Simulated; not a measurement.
A run. Input:

Input:
```yaml
crystal:
  lattice:
    - [4.5472712464, 0.0, 0.0]
    - [-2.2736356232, 3.9380524173, 0.0]
    - [0.0, 0.0, 7.7345425256]
  atoms:
    - { symbol: Ba, position: [0.0, 0.0, 0.0] }
    - { symbol: Cd, position: [0.6666666667, 0.3333333333, 0.3708932294] }
    - { symbol: Cd, position: [0.3333333333, 0.6666666667, 0.6291067706] }
    - { symbol: As, position: [0.6666666667, 0.3333333333, 0.7358653373] }
    - { symbol: As, position: [0.3333333333, 0.6666666667, 0.2641346627] }
kpoints:
  mp_grid: { grid: [7, 7, 4] }
hamiltonian:
  xc: r2scan
  pseudopotentials: { kind: paw }
scf:
  occupations: { method: gaussian, width: 0.01 }
relax:
  f_tol: 0.01
  max_steps: 60
  cell: { stress_tol: 0.008 }
output: { eigenvalues: true }
```

Output (shortened):

```
Pseudopotential: Ba, paw, valence charge 10
Pseudopotential: Cd, paw, valence charge 20
Pseudopotential: As, paw, valence charge 15
Functional definition: r2SCAN
Crystal: 5 atoms, lattice volume = 138.505 Å³
Basis set: ecut = 500 eV, 3503 PW (Γ), exchange–correlation on 144×144×240 points (64 copies of the dense FFT grid, shifted against one another)
Bands: 48, of which v1, the nominal top of the filled ones, is band 40 counted from 1 (39 counted from 0)
Symmetry: 12 space group operations
Space group: P-3m1 (ITA 164), of the structure as read, at distance tolerance 5.2e-5 Å
k-points: 28 of 196
SCF iter   1: F=—  HF=-32233.956767 eV  |F-HF|=—  |Δ(HF+E_count)|=         —  Δρ=5.57e-3  dr2=7.23e-2  dr2_τ=2.63e-2  ethr=1.77e-3  ⟨swp⟩=8.1  Hψ=5407  notcnv=0
preconditioner: auto → Resta (q_TF=auto, 2.490 Å⁻¹)
SCF iter   2: F=—  HF=-32234.012662 eV  |F-HF|=—  |Δ(HF+E_count)|=   5.59e-2  Δρ=2.97e-3  dr2=1.22e-2  dr2_τ=9.85e-4  ethr=9.03e-5  ⟨swp⟩=3.0  Hψ=2965  notcnv=0  defer=76
SCF iter   3: F=—  HF=-32234.012363 eV  |F-HF|=—  |Δ(HF+E_count)|=   3.00e-4  Δρ=1.15e-3  dr2=1.90e-3  dr2_τ=1.16e-4  ethr=1.52e-5  ⟨swp⟩=3.0  Hψ=2232  notcnv=0  defer=76
SCF iter   4: F=—  HF=-32234.012624 eV  |F-HF|=—  |Δ(HF+E_count)|=   2.62e-4  Δρ=2.73e-4  dr2=9.32e-5  dr2_τ=3.67e-6  ethr=2.37e-6  ⟨swp⟩=3.0  Hψ=2128  notcnv=0  defer=76
SCF iter   5: F=—  HF=-32234.012634 eV  |F-HF|=—  |Δ(HF+E_count)|=   9.94e-6  Δρ=9.01e-5  dr2=1.76e-5  dr2_τ=4.34e-7  ethr=1.16e-7  ⟨swp⟩=2.0  Hψ=2181  notcnv=0  defer=76
SCF iter   6: F=—  HF=-32234.012640 eV  |F-HF|=—  |Δ(HF+E_count)|=   5.88e-6  Δρ=2.47e-5  dr2=1.01e-6  dr2_τ=3.66e-8  ethr=2.20e-8  ⟨swp⟩=2.5  Hψ=2364  notcnv=0  defer=76
SCF iter   7: F=-32234.012640 eV  HF=-32234.012640 eV  |F-HF|=2.13e-8  |Δ(HF+E_count)|=   4.21e-7  Δρ=7.15e-6  dr2=9.18e-8  dr2_τ=4.00e-9  ethr=1.25e-10  ⟨swp⟩=10.4  Hψ=7690  notcnv=0
SCF 1 converged in 7 iterations: F = -32234.012640 eV  dr2 = 9.18e-8
relax step   1: F+E_penalty+E_count = -32234.01264045 eV  Δ(F+E_penalty+E_count) = +0.000e0 eV  max|allowed force component| = 3.949e-3 eV/Å  Δτ_max = 0.0000 Å  P = -0.001 GPa  Ω = 138.505 Å³  (7 SCF iters, dr2 threshold 1.00e-7 eV, accepted)
Crystal: 5 atoms, lattice volume = 138.520 Å³
iter 1 solved again at ethr=8.86e-9 eV; its pass at ethr=3.10e-3 eV (dr2=7.09e-6 eV) is discarded
SCF iter   1: F=—  HF=-32234.012539 eV  |F-HF|=—  |Δ(HF+E_count)|=         —  Δρ=7.95e-5  dr2=7.41e-6  dr2_τ=1.97e-4  ethr=8.86e-9  ⟨swp⟩=3.0  Hψ=6457  notcnv=0
preconditioner: auto → Resta (q_TF=auto, 2.490 Å⁻¹)
SCF iter   2: F=—  HF=-32234.012645 eV  |F-HF|=—  |Δ(HF+E_count)|=   1.06e-4  Δρ=4.14e-5  dr2=2.66e-6  dr2_τ=1.08e-7  ethr=8.86e-9  ⟨swp⟩=2.7  Hψ=2486  notcnv=0
SCF iter   3: F=—  HF=-32234.012645 eV  |F-HF|=—  |Δ(HF+E_count)|=   3.34e-7  Δρ=2.09e-5  dr2=5.29e-7  dr2_τ=2.57e-8  ethr=3.32e-9  ⟨swp⟩=2.0  Hψ=1473  notcnv=0
SCF iter   4: F=—  HF=-32234.012645 eV  |F-HF|=—  |Δ(HF+E_count)|=   4.96e-8  Δρ=2.67e-6  dr2=7.29e-9  dr2_τ=4.88e-10  ethr=6.61e-10  ⟨swp⟩=2.0  Hψ=2305  notcnv=0
SCF iter   5: F=-32234.012645 eV  HF=-32234.012645 eV  |F-HF|=3.27e-11  |Δ(HF+E_count)|=   5.44e-9  Δρ=6.43e-7  dr2=5.08e-10  dr2_τ=2.26e-11  ethr=1.00e-12  ⟨swp⟩=3.6  Hψ=6215  notcnv=0
SCF 2 converged in 5 iterations: F = -32234.012645 eV  dr2 = 5.08e-10
relax step   2: F+E_penalty+E_count = -32234.01264473 eV  Δ(F+E_penalty+E_count) = -4.279e-6 eV  max|allowed force component| = 3.243e-3 eV/Å  Δτ_max = 0.0013 Å  P = +0.000 GPa  Ω = 138.520 Å³  energy of the carried Pulay correction = -3.468e-6 eV  (5 SCF …
Crystal: 5 atoms, lattice volume = 138.520 Å³
iter 1 solved again at ethr=1.16e-6 eV; its pass at ethr=3.10e-3 eV (dr2=9.26e-4 eV) is discarded
SCF iter   1: F=—  HF=-32234.012706 eV  |F-HF|=—  |Δ(HF+E_count)|=         —  Δρ=4.31e-6  dr2=1.33e-9  dr2_τ=1.20e-10  ethr=1.16e-6  ⟨swp⟩=3.1  Hψ=9482  notcnv=0
preconditioner: auto → Resta (q_TF=auto, 2.490 Å⁻¹)
SCF iter   2: F=—  HF=-32234.012646 eV  |F-HF|=—  |Δ(HF+E_count)|=   6.03e-5  Δρ=2.19e-6  dr2=3.36e-10  dr2_τ=2.45e-9  ethr=1.67e-12  ⟨swp⟩=4.0  Hψ=4006  notcnv=0
SCF iter   3: F=—  HF=-32234.012646 eV  |F-HF|=—  |Δ(HF+E_count)|=   1.22e-8  Δρ=4.35e-7  dr2=5.82e-11  dr2_τ=7.78e-11  ethr=1.00e-12  ⟨swp⟩=2.0  Hψ=2031  notcnv=0
SCF iter   4: F=—  HF=-32234.012646 eV  |F-HF|=—  |Δ(HF+E_count)|=  1.09e-10  Δρ=8.17e-8  dr2=8.39e-12  dr2_τ=1.20e-12  ethr=1.00e-12  ⟨swp⟩=2.0  Hψ=1488  notcnv=0
SCF iter   5: F=-32234.012646 eV  HF=-32234.012646 eV  |F-HF|=7.28e-12  |Δ(HF+E_count)|=  1.46e-11  Δρ=2.84e-8  dr2=7.23e-13  dr2_τ=2.55e-13  ethr=1.00e-12  ⟨swp⟩=4.2  Hψ=6163  notcnv=0
SCF 3 converged in 5 iterations: F = -32234.012646 eV  dr2 = 7.23e-13
relax step   3: F+E_penalty+E_count = -32234.01264607 eV  Δ(F+E_penalty+E_count) = -1.341e-6 eV  max|allowed force component| = 3.244e-3 eV/Å  Δτ_max = 0.0000 Å  P = +0.000 GPa  Ω = 138.520 Å³  stress off target by 4.79e-3 GPa  SCF on the basis re-selected at …
basis re-selected at this cell: Δ(F+E_penalty+E_count) = -1.341e-6 eV, ΔP = +0.000 GPa vs the last step
the relaxation is at rest under the 12 symmetry operations that the run kept from its start: a minimum is not shown …
SCF converged after 5 iterations
Stability not checked: this state was not tested for a lower state beside it, because too few of the mixer's solves of this state at the end of the SCF gave a …
Free energy (F): -32234.012646 eV
Harris-Foulkes:  -32234.012646 eV  (|F-HF|=7.28e-12)
Internal energy: -32234.012646 eV  (E = F + TS)
E sigma→0 (E₀):  -32234.012646 eV
Fermi energy:    10.070759 eV
--- Per-component energies (eV) ---
  E_band       = -1517.697187
  E_kinetic    = 1386.641806
  E_local      = -12545.274346  (includes V_loc(G=0)·N_el)
  E_nonlocal   = -1216.476549
  E_hartree    = 6166.595229
  E_xc         = -643.866981
  E_vxc        = -810.207613  (∫ρ·V_xc dr)
  E_paw        = -17158.278701  (= ΣΔE_a)
  E_vpaw       = -716.217289  (= ΣTr[D̂ρ^β])
  E_aug_tail   = -0.000002  (compensation charges beyond the density's cutoff)
  E_vtau       = 50.646333  (kinetic-family band-sum trace: ∫τ·v_τ [+ j·A + Jᵃ·Aᵃ] dr)
  E_ewald      = -8219.379162
  E_core_change = -3.973941  (= ΣΔE_core)
  E_smearing   =  0.000000  (= −TS)
  E_closure    = 0.000000  (closes the sum)
  Σ components = -32234.012646   (vs F -32234.012646, Δ=0.00e0)
  [band-id]    e_kinetic+e_local+e_nonlocal+2·e_hartree+e_vxc+e_vpaw+e_augmentation_tail+e_vtau = -1517.697201   (vs E_band -1517.697187, Δ=-1.41e-5)
--- Forces (eV/Å), atoms counted from 1 ---
  atom   1  Ba     0.00000000     0.00000000     0.00000000
  atom   2  Cd     0.00000000     0.00000000    -0.00043296
  atom   3  Cd     0.00000000     0.00000000     0.00043296
  atom   4  As     0.00000000     0.00000000     0.00324413
  atom   5  As     0.00000000     0.00000000    -0.00324413
  max |Σ_I F_I| component: 1.85e-17 eV/Å
--- Stress (GPa, compression-positive) ---
       -0.002057       0.000000       0.000000
        0.000000      -0.002057       0.000000
        0.000000       0.000000       0.004792
  P = ⅓ Tr σ = 0.0002 GPa (0.002 kbar)
--- Band table (eV; the first three rows and the last of 28) ---
  k-point 0: bands = ["-95.6070", "-95.6064", "-55.7658", "-55.7614", "-55.7521", "-55.7521", "-55.7484", "-55.7484", "-25.6131", "-25.6131", "-25.6131", "-25.6131", "-25.5999", "-25.5999", "-25.5998", "-25.5998", "-25.5994", "-25.5994", "-18.7811", …
  k-point 1: bands = ["-95.6070", "-95.6064", "-55.7658", "-55.7614", "-55.7521", "-55.7521", "-55.7484", "-55.7484", "-25.6132", "-25.6132", "-25.6131", "-25.6131", "-25.5999", "-25.5999", "-25.5998", "-25.5998", "-25.5994", "-25.5994", "-18.7811", …
  k-point 2: bands = ["-95.6070", "-95.6064", "-55.7658", "-55.7614", "-55.7521", "-55.7521", "-55.7484", "-55.7484", "-25.6132", "-25.6132", "-25.6131", "-25.6131", "-25.5999", "-25.5999", "-25.5998", "-25.5998", "-25.5994", "-25.5994", "-18.7811", …
  k-point 27: bands = ["-95.6067", "-95.6066", "-55.7644", "-55.7637", "-55.7526", "-55.7502", "-55.7495", "-55.7480", "-25.6132", "-25.6132", "-25.6131", "-25.6131", "-25.5999", "-25.5999", "-25.5999", "-25.5998", "-25.5993", "-25.5992", "-18.7508", …
--- Relaxed structure (2 steps of the walk, 2 accepted, 1 SCFs on fresh bases) ---
  F+E_penalty+E_count = -32234.01264607 eV   max|allowed force component| = 3.244e-3 eV/Å   (the final SCF, on the basis selected at the relaxed cell)
  cell:  # Å, volume = 138.5196 Å³
    - [4.546833697373015, 0.0, 0.0]
    - [-2.2734168486865074, 3.9376734887081573, 0.0]
    - [0.0, 0.0, 7.736818358975029]
  atoms:
    - { symbol: Ba, position: [0.0, 0.0, 0.0] }
    - { symbol: Cd, position: [0.6666666666666666, 0.3333333333333333, 0.37078707379838266] }
    - { symbol: Cd, position: [0.3333333333333333, 0.6666666666666666, 0.6292129262016172] }
    - { symbol: As, position: [0.6666666666666666, 0.3333333333333333, 0.735693143601289] }
    - { symbol: As, position: [0.3333333333333333, 0.6666666666666666, 0.264306856398711] }
```

Cost: very roughly 80 core-seconds on shared cores.

The first step of the workflow began from a Materials Project structure, measured or hypothetical; the Crystallography Open Database copy checked does not list it. Its standing as an ambient phase is unchecked. The r²SCAN relaxation kept the symmetry of its start; its stability against distortions is not shown here. Spin–orbit coupling is left out wherever it is not named.

Potentials: the later of the program's two PAW sets.

The program is a plane-wave DFT code.
